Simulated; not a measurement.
The relaxed structure here is a generated cell of ZnSnP2: the first start was made by placing the elements on the sites of a structure type, and the end was not matched to a known phase here, so it may be hypothetical.

A relaxed structure of ZnSnP2. Space group P2/m (No. 10). Calculation: PBEsol (plane waves to 420 eV, PAW, scalar-relativistic).

```cif
data_P2SnZn
_chemical_formula_sum 'P2 Zn1 Sn1'
_space_group_name_H-M_alt 'P 1'
_space_group_IT_number 1
_cell_length_a 4.93455
_cell_length_b 3.49219
_cell_length_c 5.32632
_cell_angle_alpha 90.000
_cell_angle_beta 115.673
_cell_angle_gamma 90.000
loop_
_space_group_symop_operation_xyz
  'x, y, z'
loop_
_atom_site_label
_atom_site_type_symbol
_atom_site_fract_x
_atom_site_fract_y
_atom_site_fract_z
_atom_site_occupancy
P1 P 0.74152 0.50000 0.12455 1
P2 P 0.25848 0.50000 0.87545 1
Zn1 Zn 0.00000 0.00000 0.00000 1
Sn1 Sn 0.50000 0.50000 0.50000 1
```

```json
{
  "volume_per_atom": "20.68 Å³",
  "band_gap": "no gap (metallic)",
  "Density of states at the Fermi level": "about 0.36 states/eV/atom (0.05 eV Fermi–Dirac broadening, 11×13×10 k-mesh)",
  "shortest_distances": "P–P 2.17 Å; P–Zn 2.42 Å; P–Sn 2.74 Å; Sn–Zn 3.25 Å",
  "k-mesh": "11×13×10"
}
```

Band energies at high-symmetry points (eV from the Fermi level; labels of this space group; no spin-orbit coupling), from −5 eV up to 1.7 eV:

| point | energies |
|---|---|
| Γ | -4.99 -2.15 -2.04 -1.69 |
| Z | -4.25 -3.47 -2.15 -1.28 -0.36 0.09 1.34 |
| D | -4.95 -3.32 -1.96 -0.77 0.86 1.09 |
| B | -1.36 -1.36 -0.28 1.24 1.48 |
| A | -1.59 -0.83 -0.30 0.31 0.42 |
| E | -4.89 -3.62 -1.62 0.14 0.19 1.24 |
| C2 | -4.99 -4.98 -4.88 -1.75 -1.56 1.51 1.61 |
| Y2 | -2.76 -0.36 -0.11 0.30 0.31 |

No spin polarisation in the result.

The run could not lose the symmetry of its start, so the end can be a saddle point.

It was reached from a disturbed copy of a Amm2 (No. 38) cell, against which it lies -0.06 eV/atom.
